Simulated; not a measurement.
The cell whose phonons are given is a generated cell of Si2Ni: the first start was made by placing the elements on the sites of a structure type, and the end was not matched to a known phase here, so it may be hypothetical. Known forms of Si2Ni include space group No. 225.

Phonons of a relaxed structure of Si2Ni by density-functional perturbation theory (low response-accuracy setting, no LO–TO term) at Γ and zone-boundary points with q components 0 or ½ of the primitive reciprocal vectors. Calculation: PBEsol (plane waves to 420 eV, PAW, scalar-relativistic). Γ-centred k-mesh 14×14×8, Fermi–Dirac smearing 0.05 eV. The values are rounded to 5 cm⁻¹; in metals and narrow-gap cells they move by 10 % and more with mesh and smearing.

```xyz
6
Lattice="3.4974 0.0000 0.0000 0.0000 3.4974 0.0000 0.0000 0.0000 6.1516" Properties=species:S:1:pos:R:3 pbc="T T T"
Si     0.0000     0.0000     0.0000
Si     1.7487     1.7487     0.0000
Si     1.7487     0.0000     2.3360
Si     0.0000     1.7487     3.8156
Ni     1.7487     0.0000     4.6247
Ni     0.0000     1.7487     1.5270
```

Space group P4/nmm (No. 129).

```tsv
q	wavenumbers (cm⁻¹; i marks imaginary)
Γ	0 (×3), 115 (×2), 135 (×2), 140 (×2), 215, 225, 250 (×2), 320, 340 (×2), 425 (×2)
X (½, 0, 0)	30 (×2), 70 (×2), 110 (×2), 175 (×2), 190 (×2), 300 (×2), 330 (×2), 365 (×2), 405 (×2)
M (½, ½, 0)	95i (×2), 165 (×2), 170 (×2), 190 (×4), 220 (×2), 305 (×2), 330 (×2), 475 (×2)
Z (0, 0, ½)	65 (×2), 105 (×2), 120 (×2), 130 (×2), 150, 185, 215, 250 (×2), 290, 325, 375, 430 (×2)
```

It is dynamically unstable: imaginary modes at M (½, ½, 0) (95i cm⁻¹).

Following the mode at M (½, ½, 0) (one member of a degenerate set): The pattern moves Si by 1.00, Ni by 0.66 (largest amplitude of each element, relative to the largest of all) and lowers the symmetry to P-42₁m (No. 113) in a cell of 12 atoms. On relaxation it does not go back: it reaches Pbcm (No. 57), 0.11 eV/atom below the parent; volume +0.7 %.

```cif
data_Ni4Si8
_chemical_formula_sum 'Si8 Ni4'
_space_group_name_H-M_alt 'Pbcm'
_space_group_IT_number 57
_space_group_name_Hall '-P 2c 2b'
_cell_length_a 5.93686
_cell_length_b 5.51533
_cell_length_c 4.62688
_cell_angle_alpha 90.000
_cell_angle_beta 90.000
_cell_angle_gamma 90.000
loop_
_atom_site_label
_atom_site_type_symbol
_atom_site_symmetry_multiplicity
_atom_site_Wyckoff_symbol
_atom_site_fract_x
_atom_site_fract_y
_atom_site_fract_z
_atom_site_occupancy
Si1 Si 4 c 0.08125 0.75000 0.00000 1
Si2 Si 4 d 0.38267 0.46948 0.25000 1
Ni1 Ni 4 d 0.24378 0.07912 0.25000 1
```

No spin polarisation in the result. A magnetic state may lie lower.
